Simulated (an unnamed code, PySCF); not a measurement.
Problem. Name substances whose values fall in all of these windows: orbital gap 13 to 19 eV (HF/def2-TZVP, PySCF); atomisation energy 590 to 800 kcal/mol (CCSD(T)/CBS(cc-pV(T+d)Z,cc-pV(Q+d)Z) + [CCSDT(Q) - CCSD(T)]/cc-pV(D+d)Z + core + X2C, the unnamed code).

Solution. Several could match; four computed here: 

```tsv
substance	orbital gap	atomisation energy	conditions
H2F3NSi (SMILES N[Si](F)(F)F)	15.61 eV	714.9 kcal/mol	gas phase, geometry B3LYP-D3(BJ)/def2-SVP; electronic, to ground-state atoms. No spin-orbit coupling
H5ClN2Si (SMILES N[SiH](N)Cl)	14.83 eV	741.2 kcal/mol	gas phase, geometry PBE0-D3(BJ)/def2-SVP; electronic, to ground-state atoms. No spin-orbit coupling
H5FOSi2 (SMILES F[SiH2]O[SiH3])	15.56 eV	764.2 kcal/mol	gas phase, geometry B3LYP-D3(BJ)/def2-SVP; electronic, to ground-state atoms. No spin-orbit coupling
CH3F3Si (SMILES F[SiH2]C(F)F)	15.51 eV	698.1 kcal/mol	gas phase, geometry PBE-D3(BJ)/def2-SVP; electronic, to ground-state atoms. No spin-orbit coupling
```

Stability and synthesis are not judged here.
